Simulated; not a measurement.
What does the program print for the nuclei with this input?

The cell is a Materials Project structure (computed, not necessarily an observed phase), atoms as given.

```yaml
crystal:
  lattice:
    - [6.621049524, 0.0, 0.0]
    - [-0.0115838046, 7.0667144762, 0.0]
    - [-2.3648312712, -3.452531056, 9.2411509484]
  atoms:
    - { symbol: Mg, position: [0.999326, 0.637274, 0.99974] }
    - { symbol: Ti, position: [0.500205, 0.276999, 0.001241], spin: 1.0 }
    - { symbol: Ti, position: [0.499509, 0.711061, 0.001176], spin: 1.0 }
    - { symbol: Tl, position: [0.713213, 0.710122, 0.451549] }
    - { symbol: Tl, position: [0.286855, 0.262476, 0.548952] }
    - { symbol: P, position: [0.284275, 0.873912, 0.737025] }
    - { symbol: P, position: [0.715212, 0.132003, 0.265947] }
    - { symbol: S, position: [0.170632, 0.647306, 0.802377] }
    - { symbol: S, position: [0.329096, 0.557972, 0.128795] }
    - { symbol: S, position: [0.404209, 0.070009, 0.152742] }
    - { symbol: S, position: [0.59549, 0.923008, 0.850102] }
    - { symbol: S, position: [0.164725, 0.14459, 0.818491] }
    - { symbol: S, position: [0.76675, 0.23165, 0.481091] }
    - { symbol: S, position: [0.669069, 0.432349, 0.872302] }
    - { symbol: S, position: [0.234024, 0.76792, 0.522022] }
    - { symbol: S, position: [0.828024, 0.841235, 0.196959] }
    - { symbol: S, position: [0.834385, 0.326409, 0.186851] }
magnetization:
  spin_polarized: true
kpoints:
  mp_grid: { grid: [5, 5, 4] }
scf:
  occupations: { method: fermi_dirac, width: 0.05 }
hamiltonian:
  xc: r2scan
  pseudopotentials: { kind: paw }
output:
  forces: true
  stress: true
  populations: true
  efg:
    quadrupole_moments_barn: { Mg: 0.1994, Ti: 0.247, S: -0.0694 }
    contact_densities: true
```

```sh
dft run input.yaml --threads 2 --pin off --max-ram 5120MiB --backend cpu --events-out ev --progress --plain --runs-dir out
```

Of the output, the block on the nuclei alone is shown; the set-up, the SCF iterations, energies, forces and stress are cut. One atom of each set with nearly equal values is shown.

```
--- PAW observables at the nuclei: V_zz in 10²¹ V/m², potentials from the cell's mean, atoms counted from 1 ---
  atom   1  Mg V_zz =    -2.182095   η = 0.6170   by run symmetry: allowed   C_q = -10.5209 MHz
            electrostatic potential = -1099.915063 V   contact ρ = 7782.914226 e/Å³   contact ρ_s (e/Å³): all electrons +0.085119, valence +0.085166
  atom   2  Ti V_zz =    +4.020059   η = 0.1976   by run symmetry: allowed   C_q = +24.0095 MHz
            electrostatic potential = -2522.260645 V   contact ρ = 56720.152767 e/Å³   contact ρ_s (e/Å³): all electrons -0.457586, valence +1.258931
  atom   3  Ti V_zz =    -2.563276   η = 0.7235   by run symmetry: allowed   C_q = -15.3090 MHz
            electrostatic potential = -2522.777899 V   contact ρ = 56718.796751 e/Å³   contact ρ_s (e/Å³): all electrons -0.610448, valence +1.602478
  atom   4  Tl V_zz =    -5.265892   η = 0.4584   by run symmetry: allowed
            electrostatic potential = -17127.912060 V   contact ρ = 15277511.756851 e/Å³   contact ρ_s (e/Å³): all electrons +0.287399, valence +0.266858
  atom   5  Tl V_zz =    -5.230003   η = 0.7403   by run symmetry: allowed
            electrostatic potential = -17127.922838 V   contact ρ = 15277512.112578 e/Å³   contact ρ_s (e/Å³): all electrons +0.352336, valence +0.329503
  atom   6  P  V_zz =    -2.971927   η = 0.9495   by run symmetry: allowed
            electrostatic potential = -1488.053440 V   contact ρ = 15992.254379 e/Å³   contact ρ_s (e/Å³): all electrons +1.347071, valence +1.312749
  atom   7  P  V_zz =    -2.997874   η = 0.9917   by run symmetry: allowed
            electrostatic potential = -1488.062909 V   contact ρ = 15992.354970 e/Å³   contact ρ_s (e/Å³): all electrons +1.453874, valence +1.416654
  atom   8  S  V_zz =   +15.954307   η = 0.1009   by run symmetry: allowed   C_q = -26.7727 MHz
            electrostatic potential = -1630.631307 V   contact ρ = 19738.271625 e/Å³   contact ρ_s (e/Å³): all electrons -0.008647, valence -0.004573
  atom   9  S  V_zz =    +1.902951   η = 0.6936   by run symmetry: allowed   C_q = -3.1933 MHz
            electrostatic potential = -1631.553348 V   contact ρ = 19736.957281 e/Å³   contact ρ_s (e/Å³): all electrons -0.142912, valence -0.126779
  atom  10  S  V_zz =   +16.476601   η = 0.1640   by run symmetry: allowed   C_q = -27.6491 MHz
            electrostatic potential = -1630.733828 V   contact ρ = 19739.599459 e/Å³   contact ρ_s (e/Å³): all electrons -0.015817, valence -0.010584
  atom  11  S  V_zz =   +16.453147   η = 0.1710   by run symmetry: allowed   C_q = -27.6098 MHz
            electrostatic potential = -1630.731578 V   contact ρ = 19739.602379 e/Å³   contact ρ_s (e/Å³): all electrons -0.014418, valence -0.009293
  atom  12  S  V_zz =   +16.574075   η = 0.0945   by run symmetry: allowed   C_q = -27.8127 MHz
            electrostatic potential = -1630.786276 V   contact ρ = 19740.355697 e/Å³   contact ρ_s (e/Å³): all electrons -0.029662, valence -0.026765
  atom  13  S  V_zz =   +17.476951   η = 0.0683   by run symmetry: allowed   C_q = -29.3278 MHz
            electrostatic potential = -1631.077305 V   contact ρ = 19740.665088 e/Å³   contact ρ_s (e/Å³): all electrons +0.014879, valence +0.014080
  atom  14  S  V_zz =    +1.820650   η = 0.6186   by run symmetry: allowed   C_q = -3.0552 MHz
            electrostatic potential = -1631.566131 V   contact ρ = 19736.932774 e/Å³   contact ρ_s (e/Å³): all electrons -0.141123, valence -0.125186
  atom  16  S  V_zz =   +15.884872   η = 0.1148   by run symmetry: allowed   C_q = -26.6562 MHz
            electrostatic potential = -1630.627525 V   contact ρ = 19738.242346 e/Å³   contact ρ_s (e/Å³): all electrons -0.010923, valence -0.006454
  atom  17  S  V_zz =   +16.514141   η = 0.0960   by run symmetry: allowed   C_q = -27.7121 MHz
            electrostatic potential = -1630.780518 V   contact ρ = 19740.306468 e/Å³   contact ρ_s (e/Å³): all electrons -0.025580, valence -0.022914
```

Hardware: 2 threads of Intel Xeon Processor @ 2.50GHz (Skylake/Cascade Lake) (x86_64; 62 cores open to the job, memory cap 5.0 GiB, no GPU), a shared host with a load of 0.9 a core. Wall time 26 min, CPU time 51 min, peak memory 3.7 GiB.

The program didn't check the stability of this electronic state in full, so a lower one may lie near. Spin–orbit coupling is left out, which by the program's warning shifts gradients at and beside heavy atoms such as Tl by some per cent, and by up to a factor of two. With a gap of 0.23 eV under a smearing of 0.05 eV the band edges are partly filled, so small gradients can hang on the smearing and the k-mesh. All moments are parallel here, as the start or the cell imposes; many such compounds order antiparallel, where fields and spin densities carried over to other atoms largely cancel. The magnetic order is the one that the run reached from its start moments, not necessarily the measured one.
